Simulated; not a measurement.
Si3N4 in space group Fd-3m (No. 227; Si on 16c, Si on 8b, N on 32e) at seven volumes, PBEsol in a plane-wave PAW code, atoms relaxed at each in a fixed cubic cell. One row is withheld.

```json
[
 {"V (Å³/atom)": "7.546", "P (GPa)": "35.18", "gap on the k-mesh (eV)": "3.66"},
 {"V (Å³/atom)": "7.795", "P (GPa)": "21.61", "gap on the k-mesh (eV)": "3.53"},
 {"V (Å³/atom)": "8.043", "P (GPa)": "?", "gap on the k-mesh (eV)": "?"},
 {"V (Å³/atom)": "8.292", "P (GPa)": "-0.02", "gap on the k-mesh (eV)": "3.29"},
 {"V (Å³/atom)": "8.541", "P (GPa)": "-8.59", "gap on the k-mesh (eV)": "3.18"},
 {"V (Å³/atom)": "8.790", "P (GPa)": "-15.92", "gap on the k-mesh (eV)": "3.07"},
 {"V (Å³/atom)": "9.038", "P (GPa)": "-22.18", "gap on the k-mesh (eV)": "2.97"}
]
```

**Question.** Fit the shown pressures and predict the withheld one.

**Answer.** P = (3/2)B₀(x^(7/2) − x^(5/2))[1 + (3/4)(B′ − 4)(x − 1)] with x = (V₀/V)^(2/3). Least squares on the six rows gives V₀ = 8.292 Å³/atom, B₀ = 307 GPa, B′ = 4.12. At V = 8.043, x = 1.0205 and P = 9.97 GPa. The run itself gave 9.97 GPa.

**Question.** Do the same for the gap.

**Answer.** A parabola in y = ln(V/V₀) gives E_g = 3.29 + (-3.8)y + (1)y² eV; at y = -0.0305 that is 3.41 eV. The run gave 3.41 eV.

The PBEsol relaxation kept the symmetry of its start; of distortions, only those at the zone centre were tested.

Potentials: the later of the program's two PAW sets.
